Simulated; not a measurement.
Rb2NiF4:
```xyz
14
Lattice="2.8817 -6.8463 0.0000 2.8817 6.8463 0.0000 0.0000 0.0000 5.7634" Properties=species:S:1:pos:R:3 pbc="T T T"
Rb     2.8817    -2.0055     0.0000
Rb     2.8817     2.0055     0.0000
Ni     0.0000     0.0000     0.0000
F      4.3226     0.0000     4.3225
F      1.4409     0.0000     4.3225
F      2.8817    -4.8510     0.0000
F      2.8817     4.8510     0.0000
Rb     2.8817     4.8408     2.8817
Rb     2.8817    -4.8408     2.8817
Ni     2.8817     0.0000     2.8817
F      1.4409     0.0000     1.4408
F      4.3226     0.0000     1.4408
F      2.8817     1.9952     2.8817
F      2.8817    -1.9952     2.8817
```
The run is spin-polarised; directions of the spins, atom by atom: 0 0 ↑ 0 0 0 0 0 0 ↓ 0 0 0 0.

Relaxed with r²SCAN. Special points in fractions of this cell's reciprocal vectors: Γ (0.000, 0.000, 0.000); Y (-0.500, 0.500, 0.000); C0 (-0.294, 0.706, 0.000); Σ0 (0.294, 0.294, 0.000); Z (0.000, 0.000, 0.500); A0 (0.294, 0.294, 0.500); E0 (-0.294, 0.706, 0.500); T (-0.500, 0.500, 0.500); S (0.000, 0.500, 0.000); R (0.000, 0.500, 0.500).

Question: List the band energies nearest the valence-band maximum at these points for the unnamed program at the r²SCAN level (PAW).

Answer: In eV from the valence-band maximum; about four levels below and three above (degenerate sets whole), none deeper than 8.9 eV; points with the same levels are listed once.

```
k                       below           above
----  -----------------------  --------------
Γ ↑    -0.68 -0.10 -0.01 0.00  3.61 3.64 4.76
Y ↑     -0.69 -0.10 0.00 0.00  3.59 3.64 5.90
C0 ↑  -0.54 -0.17 -0.05 -0.03  3.44 3.66 6.61
Z ↑   -0.54 -0.18 -0.05 -0.04  3.42 3.66 6.48
A0 ↑  -0.61 -0.12 -0.03 -0.03  3.30 3.75 7.21
T ↑   -0.52 -0.18 -0.05 -0.03  3.42 3.67 6.82
S ↑   -0.53 -0.18 -0.05 -0.03  3.42 3.67 6.63
R ↑   -0.62 -0.11 -0.03 -0.03  3.29 3.75 7.17
```

Space group I4/mmm. The first step of the workflow began from a Materials Project structure, measured or hypothetical; the Crystallography Open Database copy checked does not list it. Its standing as an ambient phase is unchecked. The r²SCAN relaxation kept the symmetry of its start, as lowered by the spin order; its stability against distortions is not shown here. Magnetic state: antiferromagnetic, chosen from 5 collinear starts compared on coarse meshes (ties went to the first, and starts can fall back to one state), not a proven ground state. Other orbital occupations within this spin state were not tried. No Hubbard U is applied. Point labels and valley counts follow the cell and symmetry of the run, lower than the named group. Spin–orbit coupling is left out wherever it is not named.

Potentials: the later of the program's two PAW sets.
